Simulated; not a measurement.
Here is the system:

CaO:
```cif
data_CaO
_chemical_formula_sum 'Ca1 O1'
_space_group_name_H-M_alt 'P 1'
_space_group_IT_number 1
_cell_length_a 2.88812
_cell_length_b 2.88812
_cell_length_c 2.88812
_cell_angle_alpha 90.000
_cell_angle_beta 90.000
_cell_angle_gamma 90.000
loop_
_space_group_symop_operation_xyz
  'x, y, z'
loop_
_atom_site_label
_atom_site_type_symbol
_atom_site_fract_x
_atom_site_fract_y
_atom_site_fract_z
_atom_site_occupancy
Ca1 Ca 0.00000 0.00000 0.00000 1
O1 O 0.50000 0.50000 0.50000 1
```

This is the PBEsol-relaxed structure.

Question: All from plane-wave PAW PBEsol, unless another level is named. Estimate the band gap.

Answer: 2.69 eV (indirect).

Question: Give the smallest direct gap on the standard path.

Answer: 3.00 eV.

Question: Next, the weight of the conduction-edge state by species (Voronoi cells)?

Answer: Ca 82 %, O 18 %.

Space group Pm-3m (CsCl type). This is a known high-pressure phase of the composition, computed here at zero pressure and temperature. The PBEsol relaxation kept the symmetry of its start. At this level the phase is dynamically unstable (imaginary phonons).

Potentials: the earlier of the program's two PAW sets. The files were generated under PBE; for other functionals the program regenerates the frozen cores, and for LDA and PBEsol the local potential too.
